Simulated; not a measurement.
Consider the following.

BN:
Space group Pm-3m (No. 221); a = b = c = 2.3004 Å, α = β = γ = 90.00°

```csv
atom,site,symmetry,x,y,z
B,1a,m-3m,0.0000,0.0000,0.0000
N,1b,m-3m,0.5000,0.5000,0.5000
```

This is the PBEsol-relaxed structure.

All from the unnamed program at the PBEsol level (PAW), unless another level is named. Predict the electronic character.

metallic (no gap).

What about the density of states at the Fermi level?

0.36 states/eV per atom (mean over ±0.08 eV).

And the formation energy from the elements (no fitted shifts)?

2.33 eV/atom.

The start of the workflow was typed in or built on a structure type; neither database checked (COD, Materials Project) lists it. It is not the phase usual at ambient conditions (space group No. 186, 194, 216). The cell was relaxed with PBEsol under the symmetry of its start. At this level the phase is dynamically unstable (imaginary phonons). The volume moved by 29 % from the start of the relaxation. Its formation energy is positive at this level, so the cell may be metastable or incomplete. The references are the lowest solids computed at this level, not always the standard phases (solids in place of the gases).

Potentials: the later of the program's two PAW sets.
